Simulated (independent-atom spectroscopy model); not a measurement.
Calculated: refractive index n = 1 − δ + i β from Henke atomic scattering factors, independent atoms; the tables cover 30 eV to 30 keV.

The intended calculation: Tb₂SnAu₂, density 11.734 g/cm³, photon energy 1486.7 eV.

Q: The run returned δ = 6.327e-01 and β = 2.822e-01. What was wrong with the input?

A: The density was typed in kg/m³, 1000 times too large, and δ and β scale with it. The sound input gives δ = 6.327e-04 and β = 2.822e-04. The typed input was:

```yaml
formula: Tb2SnAu2
density: 11734   # g/cm3
photon_energy: 1486.7   # eV
```
